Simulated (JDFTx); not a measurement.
System: Hg(1 0 -1 0) (P6/mmm bulk; lattice of mp-10861, not re-optimised at this level), 1x1 cell of 6 atoms in 6 planes, area 17.41 Å² a face, 8.0 Å between the outermost planes in a cell 23.9 Å high; k mesh 6×4×1, Fermi width 0.01 Ha, no spin polarisation. Mercury is a liquid at ambient conditions; this is a crystal of it.

Profiles through the double layer of this slab, charged, in CANDLE, water, 1 M NaCl; PBE, GBRV ultrasoft potentials, plane waves to 20/100 Ha, a modified build of JDFTx. z is the height above the outermost atoms, φ the plane-averaged electrostatic potential energy of an electron (zero in the bulk liquid), ρ_b the bound charge of solvent and ions, s the cavity shape function (0 in the solid, 1 in the liquid).

```tsv
z (Å)	n (e/Å³)	s	φ (eV)	ρ_b (10⁻³ e/Å³)
0.99	0.0827	0.01	-1.179	-2.84
1.44	0.0196	0.05	-0.564	-4.20
1.90	0.0047	0.15	-0.135	-4.41
2.35	0.0011	0.36	-0.053	-0.58
2.81	0.0003	0.63	-0.039	0.12
3.26	0.0001	0.85	-0.032	0.02
3.72	0.0000	0.97	-0.027	-0.01
4.17	0.0000	1.00	-0.024	-0.01
4.63	0.0000	1.00	-0.020	-0.01
5.08	0.0000	1.00	-0.017	-0.01
5.54	0.0000	1.00	-0.015	-0.01
5.99	0.0000	1.00	-0.013	-0.01
6.45	0.0000	1.00	-0.011	-0.01
6.90	0.0000	1.00	-0.010	-0.01
7.36	0.0000	1.00	-0.008	0.00
7.81	0.0000	1.00	-0.007	0.00
```

Q: Is the electrode positively or negatively charged, and roughly by how much?

A: Positively: σ = 9.7 μC/cm² per face. The liquid's bound charge is of the opposite sign overall, and far from the surface φ decays with the screening length (3.0 Å).
